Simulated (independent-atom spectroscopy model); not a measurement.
Simulated ion backscattering from a thin film (Rutherford cross sections with L'Ecuyer screening, mean atomic weights, no energy loss or resonances); ideal resolution, and atoms about as light as the ion give no peak. Conditions: 2 MeV ⁴He ions, scattering angle 160°.

Question: Which composition gives this spectrum?

```
energy (keV)  relative intensity
        1415                41.4
        1728               100.0
```

In this model the signal per atom, relative to the largest, is 0.207 for the peak at 1415, 1.00 for the peak at 1728.

A. Sc₂Pd₃
B. Sc₂Pd
C. ScPd
D. ScPd₃

Answer: B. Assignments: 1415 Sc, 1728 Pd. Intensity over signal per atom gives Sc 41.4/0.207 ≈ 200, Pd 100.0/1.00 ≈ 100, in the ratio 2 : 1.
